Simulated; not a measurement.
CaCl₂:
```cif
data_Ca2Cl4
_chemical_formula_sum 'Ca2 Cl4'
_space_group_name_H-M_alt 'P42/mnm'
_space_group_IT_number 136
_space_group_name_Hall '-P 4n 2n'
_cell_length_a 6.45718
_cell_length_b 6.45718
_cell_length_c 4.19544
_cell_angle_alpha 90.000
_cell_angle_beta 90.000
_cell_angle_gamma 90.000
loop_
_atom_site_label
_atom_site_type_symbol
_atom_site_symmetry_multiplicity
_atom_site_Wyckoff_symbol
_atom_site_fract_x
_atom_site_fract_y
_atom_site_fract_z
_atom_site_occupancy
Ca1 Ca 2 a 0.00000 0.00000 0.00000 1
Cl1 Cl 4 f 0.30374 0.30374 0.00000 1
```

Relaxed at zero pressure with DFT-PBE with PAW potentials.

Question: The volume is lowered by 6 % and shape and atoms relax at that volume. What pressure results, and how do the axes share the change?

Answer: 2.3 GPa; a -2.2 %, b -2.2 %, c -1.7 %; the energy rises by 12 meV/atom.

Question: The gap sampled on the k-mesh is 5.33 eV before. And after?

Answer: 5.35 eV.

Question: Give the new structure.

Answer: 
Space group P4₂/mnm (No. 136); a = 6.3151 Å, b = 6.3151 Å, c = 4.1232 Å, α = 90.00°, β = 90.00°, γ = 90.00°

| atom | site | symmetry | x | y | z |
|---|---|---|---|---|---|
| Ca | 2a | m.mm | 0.0000 | 0.0000 | 0.0000 |
| Cl | 4f | m.2m | 0.3024 | 0.3024 | 0.0000 |

The phase is kept; no other phase was compared at this pressure.

Space group P4_2/mnm (rutile). The first step of the workflow began from a Materials Project structure, measured or hypothetical; the Crystallography Open Database copy checked does not list it. COD files the formula under space group No. 58, so this cell is another polymorph or a model. Its standing as an ambient phase is unchecked. The cell was relaxed with PBE under the symmetry of its start; whether a distortion lowers the energy is not shown.

Potentials: the later of the program's two PAW sets.
